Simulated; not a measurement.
Al₅C₃N in space group P6_3mc (No. 186; Pearson symbol hP18) at seven volumes, the unnamed program at the PBEsol level (PAW), shape and atoms relaxed at each. One row is withheld.

```tsv
V (Å³/atom)	P (GPa)	gap on the k-mesh (eV)
10.300	19.13	0.60
10.639	11.79	0.65
10.979	?	?
11.319	-0.02	0.74
11.658	-4.74	0.79
11.998	-8.82	0.82
12.337	-12.34	0.86
```

**Question.** Fit the shown pressures and predict the withheld one.

**Answer.** Third-order Birch–Murnaghan: P = (3/2)B₀(x^(7/2) − x^(5/2))[1 + (3/4)(B′ − 4)(x − 1)] with x = (V₀/V)^(2/3). Least squares on the six rows gives V₀ = 11.317 Å³/atom, B₀ = 169.2 GPa, B′ = 3.88. At V = 10.979, x = 1.0204 and P = 5.44 GPa. The run itself gave 5.45 GPa.

**Question.** Do the same for the gap.

**Answer.** A parabola in y = ln(V/V₀) gives E_g = 0.74 + (1.4)y + (-1)y² eV; at y = -0.0303 that is 0.70 eV. The run gave 0.70 eV.

The workflow started from a Materials Project entry (that database holds measured and hypothetical structures alike); the Crystallography Open Database files this formula in space group No. 186, but the cells were not matched. Whether it is the stable phase at ambient conditions was not checked. The cell was relaxed with PBEsol under the symmetry of its start; its stability against distortions is not shown here.

Potentials: the later of the program's two PAW sets.
